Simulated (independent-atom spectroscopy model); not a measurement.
## X-ray reflectivity of NbN / GaAs

Calculated: specular X-ray reflectivity by Parratt recursion with Névot-Croce roughness and Henke factors; no beam divergence or background; θ is the grazing angle of incidence, not 2θ. Photon energy 6930.3 eV; layers from the top.

```
layer  density (g/cm³)  thickness (nm)  roughness of its top (nm)
  NbN             7.66            16.5                       0.86
 GaAs             5.32       substrate                       0.92
```

(θ (°), log₁₀ R): (0.100, -0.01), (0.150, -0.02), (0.200, -0.03), (0.250, -0.04), (0.300, -0.06), (0.350, -0.08), (0.400, -0.15), (0.450, -0.34), (0.500, -0.89), (0.550, -1.57), (0.600, -1.44), (0.650, -1.54), (0.700, -1.91), (0.750, -2.44), (0.800, -2.50), (0.850, -2.36), (0.900, -2.43), (0.950, -2.70), (1.000, -3.14), (1.050, -3.38), (1.100, -3.23), (1.150, -3.18), (1.200, -3.32), (1.250, -3.62), (1.300, -4.03), (1.350, -4.14), (1.400, -4.00), (1.450, -3.99), (1.500, -4.14), (1.550, -4.46), (1.600, -4.83), (1.650, -4.91), (1.700, -4.80), (1.750, -4.80), (1.800, -4.96), (1.850, -5.27), (1.900, -5.63), (1.950, -5.72), (2.000, -5.64), (2.050, -5.65), (2.100, -5.81), (2.150, -6.10), (2.200, -6.45), (2.250, -6.58), (2.300, -6.53), (2.350, -6.55), (2.400, -6.70), (2.450, -6.99), (2.500, -7.32), (2.550, -7.49), (2.600, -7.48), (2.650, -7.51), (2.700, -7.66), (2.750, -7.93), (2.800, -8.25), (2.850, -8.46), (2.900, -8.49), (2.950, -8.53), (3.000, -8.68), (3.050, -8.93)

The reflectivity stays below one half from 0.45° on. Away from its ends the grid shows 7 minima deeper than 0.02 in log₁₀ R, and log₁₀ R is -8.9 at 3.05°.
